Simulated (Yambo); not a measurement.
Material: Li₄NH (space group I4_1/a, No. 88); a = b = c = 5.9820 Å, α = β = 132.57°, γ = 69.34° (12 atoms in the cell). The geometry is that of Materials Project entry mp-30228, symmetrised and not relaxed again.

With PBEsol (Quantum ESPRESSO, PseudoDojo norm-conserving, 84 Ry, no spin-orbit coupling), the gap between the mesh's edge points ((0, -0.25, 0.5) → Γ) is 1.954 eV.

Q: Estimate the G0W0 gap between the same points from Yambo (4×4×4 Γ-centred k mesh, bands 9 to 120 and a 6 Ry block in the screening, 120 bands in G with the Bruneval-Gonze terminator, plasmon pole fitted at 27.2 eV).

A: The correction is 0.815 eV, giving 2.769 eV, 1.4 times the PBEsol value.  Convergence of the G0W0 settings was not tested.
